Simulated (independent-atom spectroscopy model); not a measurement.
Model calculation of the specular X-ray reflectivity by Parratt recursion with Névot-Croce roughness and Henke factors; no beam divergence or background; θ is the grazing angle of incidence, not 2θ. Photon energy 8047.8 eV (λ = 1.5406 Å).

Task: A film of HfN lies on InP (density 4.81 g/cm³, roughness 0.61 nm). What thickness, density and surface roughness give this curve?

```
θ (°)  log₁₀ R
 0.08    -0.01
 0.11    -0.02
 0.14    -0.02
 0.17    -0.03
  0.2    -0.03
 0.23    -0.04
 0.26    -0.04
 0.29    -0.05
 0.32    -0.06
 0.35    -0.07
 0.38    -0.09
 0.41    -0.12
 0.44    -0.19
 0.47    -0.45
  0.5    -0.68
 0.53    -0.94
 0.56    -1.28
 0.59    -1.09
 0.62    -1.38
 0.65    -1.83
 0.68    -1.53
 0.71    -1.53
 0.74    -1.93
 0.77    -2.20
  0.8    -1.87
 0.83    -1.86
 0.86    -2.19
 0.89    -2.56
 0.92    -2.25
 0.95    -2.13
 0.98    -2.33
 1.01    -2.76
 1.04    -2.68
 1.07    -2.42
  1.1    -2.45
 1.13    -2.76
 1.16    -3.05
 1.19    -2.79
 1.22    -2.65
 1.25    -2.77
 1.28    -3.11
 1.31    -3.20
 1.34    -2.95
 1.37    -2.89
  1.4    -3.06
 1.43    -3.36
 1.46    -3.32
 1.49    -3.12
 1.52    -3.11
 1.55    -3.31
```

Result: The curve was made with thickness 29.1 nm, density 13.25 g/cm³ and roughness 0.14 nm. In a fit the fringe spacing fixes the thickness, the fringe contrast, and the critical angle where the film's is the higher one, the density, and the decay at high angle the roughness. Three successive clear minima on this grid, from 1.16° to 1.43°, give λ/(2Δsin θ) ≈ 33 nm without a refraction correction.
